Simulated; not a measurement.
MgInGaO$_{4}$:
```cif
data_GaInMgO4
_chemical_formula_sum 'In1 Ga1 Mg1 O4'
_space_group_name_H-M_alt 'P 1'
_space_group_IT_number 1
_cell_length_a 8.65093
_cell_length_b 8.65093
_cell_length_c 8.65093
_cell_angle_alpha 22.288
_cell_angle_beta 22.288
_cell_angle_gamma 22.288
loop_
_space_group_symop_operation_xyz
  'x, y, z'
loop_
_atom_site_label
_atom_site_type_symbol
_atom_site_fract_x
_atom_site_fract_y
_atom_site_fract_z
_atom_site_occupancy
In1 In 0.99797 0.99797 0.99797 1
Ga1 Ga 0.21237 0.21237 0.21237 1
Mg1 Mg 0.78447 0.78447 0.78447 1
O1 O 0.13509 0.13509 0.13509 1
O2 O 0.87603 0.87603 0.87603 1
O3 O 0.28858 0.28858 0.28858 1
O4 O 0.70548 0.70548 0.70548 1
```

Relaxed with PBEsol.

Q: Decompose the optical modes at the zone centre into irreducible representations, and say which are infrared and Raman allowed.

A: Point group 3m: Γ_opt = 6A1 + 6E. Infrared: A1, E. Raman: A1, E.

Q: Assign frequencies (DFPT, plane-wave PAW PBEsol; without the LO–TO term).

A: E 99, A1 185, E 188, A1 316, E 343, E 346, A1 353, E 510, A1 514, E 549, A1 575, A1 645 cm⁻¹.

Space group R3m. A made-up cell: these elements were put on the sites of a structure type; neither database checked (COD, Materials Project) lists it. Its standing as an ambient phase is unchecked. Symmetry was held in the PBEsol relaxation; of distortions, only those at the zone centre were tested.

Potentials: the earlier of the program's two PAW sets. The files were generated under PBE; for other functionals the program regenerates the frozen cores, and for LDA and PBEsol the local potential too.
